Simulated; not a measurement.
**Property card for two-dimensional VSb$_{2}$Se$_{4}$**

VSb$_{2}$Se$_{4}$:
```
CELL_PARAMETERS angstrom
      3.99579     0.00000     0.00000
     -1.99790     3.46046     0.00000
      0.00000     0.00000    46.00000
ATOMIC_POSITIONS crystal
  Se 0.00000 0.00000 0.60710
  Sb 0.66667 0.33333 0.42660
  Se 0.66667 0.33333 0.52903
  Sb 0.33333 0.66667 0.57340
  Se 0.33333 0.66667 0.47097
  V  0.00000 0.00000 0.50000
  Se 0.00000 0.00000 0.39290
```
The run is spin-polarised; directions of the spins, atom by atom: 0 0 0 0 0 ↑ 0.
The layer is periodic in x and y and isolated along z.

Method: DFT-PBE with PAW potentials. Lattice and atoms are relaxed at this level; other levels are named.

**Structure**

- In-plane lattice: a = 3.996 Å
- Distance between the outermost nuclei: 9.85 Å

**Electronic structure**

* **Electronic character**: metallic
* **Work function**: 4.12 eV

**Magnetism**

- Magnetic order = ferromagnetic
- Net moment = 0.43 μB per atom

Space group P-3m1 (MnBi2Te4-type). The layer was typed in or built on a layer type; whether it exists free-standing was not checked. The cell was relaxed with PBE under the symmetry of its start; whether a distortion lowers the energy is not shown. Magnetic state: ferromagnetic, the only order run, not a proven ground state. The cell computed holds one magnetic atom, so no antiferromagnetic order was within reach. No Hubbard U is applied. The compound may be a true metal, but semilocal functionals without U, or a wrong spin order, can also close a gap. Spin–orbit coupling is left out wherever it is not named.

Potentials: the later of the program's two PAW sets.
